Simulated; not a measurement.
Calculated quadrupolar parameters for Si2TeO3

The cell is a COD entry (perhaps calculated rather than measured), relaxed with PBE at fixed cell and then changed (all 4 O of one site replaced by Te, ions relaxed).

Space group P2_12_12_1 (No. 19); a = 7.0900, b = 7.2200, c = 7.3000 Å.

| site | Wyckoff | site symmetry | x | y | z |
| --- | --- | --- | --- | --- | --- |
| Si1 | 4a | 1 | 0.4224 | 0.5114 | 0.4677 |
| Si5 | 4a | 1 | 0.6464 | 0.7530 | 0.7228 |
| O9 | 4a | 1 | 0.4629 | 0.6768 | 0.6141 |
| Te | 4a | 1 | 0.1365 | 0.9876 | 0.7952 |
| O17 | 4a | 1 | 0.0832 | 0.6868 | 0.0721 |
| O21 | 4a | 1 | 0.7840 | 0.0593 | 0.1175 |

One atom of each set is listed.

Computed with an electronic-structure code: DFT, PBE, plane waves and PAW (field gradients read without the response of the frozen cores, which leaves them typically 4 to 6 % off), scalar-relativistic, 420 eV cutoff, Γ-centred 3×3×3 k-points, Fermi–Dirac smearing 0.02 eV.

C_Q = eQV_zz/h, which is 24.18 MHz for Q = 1 b and V_zz = 10²¹ V/m²; η = (V_xx − V_yy)/V_zz.

17O: I = 5/2, Q = -25.58 mb. Quadrupole moments are those of Pyykkö's year-2017 table.

Question: Give the quadrupolar parameters of the distinct sites.

Answer: 

```csv
site,atoms,first shell,V_zz (10²¹ V/m²),η,C_Q (MHz)
Si1,4,"3 O at 1.62–1.63 Å, 1 Te at 2.45 Å",-0.67,0.91,–
Si5,4,"3 O at 1.62–1.63 Å, 1 Te at 2.46 Å",-0.89,0.11,–
O9,4,"2 Si at 1.62–1.63 Å, angle 135°",8.47,0.47,-5.24
Te,4,"2 Si at 2.45–2.46 Å, angle 110°",-53.6,0.60,–
O17,4,"2 Si at 1.62 Å, angle 133°",8.96,0.17,-5.54
O21,4,"2 Si at 1.63 Å, angle 129°",8.08,0.64,-5.00
```

At O9, O17 and O21 V_zz runs parallel to the line that joins its two neighbours (within 4°) in each case. At Te V_zz stands upright on the plane of its two bonds (within 4°).

Si, Te have no stable isotope with a ground-state quadrupole moment in the table, so no C_Q is given.

The substituted crystal keeps its parent's cell, where the PBE pressure is 9 GPa, so with PBE the cell would grow if it were relaxed. Without spin–orbit coupling the gradients at and beside Te can be off by some per cent, at some sites by more.

The relaxation (14 steps) took 5.4 min of wall time (5.2 min of CPU time) and 0.84 GiB at its peak, on 1 thread of Intel Xeon Platinum 8259CL CPU @ 2.50GHz (Skylake/Cascade Lake) (x86_64; 16 cores open to the job, memory cap 3.0 GiB, no GPU), a shared host with a load of 0.4 a core.
